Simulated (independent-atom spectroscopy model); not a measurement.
**X-ray reflectivity of TiSi₂ / Cr / Sn / TiO₂ / GaN**

Calculated: specular X-ray reflectivity by Parratt recursion with Névot-Croce roughness and Henke factors; no beam divergence or background; θ is the grazing angle of incidence, not 2θ. Photon energy 10000 eV; layers from the top.

```
layer  density (g/cm³)  thickness (nm)  roughness of its top (nm)
TiSi₂              3.7              28                       0.42
   Cr             6.52            3.87                       0.79
   Sn             6.44            29.3                       0.16
 TiO₂             3.79            19.1                       0.62
  GaN             6.15       substrate                       0.54
```

(θ (°), log₁₀ R): (0.060, -0.01), (0.070, -0.01), (0.080, -0.01), (0.090, -0.01), (0.100, -0.01), (0.110, -0.02), (0.120, -0.02), (0.130, -0.02), (0.140, -0.02), (0.150, -0.03), (0.160, -0.03), (0.170, -0.03), (0.180, -0.04), (0.190, -0.05), (0.200, -0.06), (0.210, -0.08), (0.220, -0.12), (0.230, -0.24), (0.240, -0.96), (0.250, -0.59), (0.260, -0.30), (0.270, -0.37), (0.280, -0.70), (0.290, -1.43), (0.300, -3.16), (0.310, -1.83), (0.320, -1.12), (0.330, -1.03), (0.340, -1.30), (0.350, -1.42), (0.360, -1.26), (0.370, -1.42), (0.380, -2.09), (0.390, -3.42), (0.400, -2.47), (0.410, -2.29), (0.420, -1.99), (0.430, -1.82), (0.440, -1.82), (0.450, -1.80), (0.460, -1.78), (0.470, -1.93), (0.480, -2.46), (0.490, -4.66), (0.500, -2.86), (0.510, -2.86), (0.520, -3.36), (0.530, -2.52), (0.540, -2.11), (0.550, -2.05)

The reflectivity stays below one half from 0.24° on. Away from its ends the grid shows 6 minima deeper than 0.02 in log₁₀ R, and log₁₀ R is -2.1 at 0.55°.
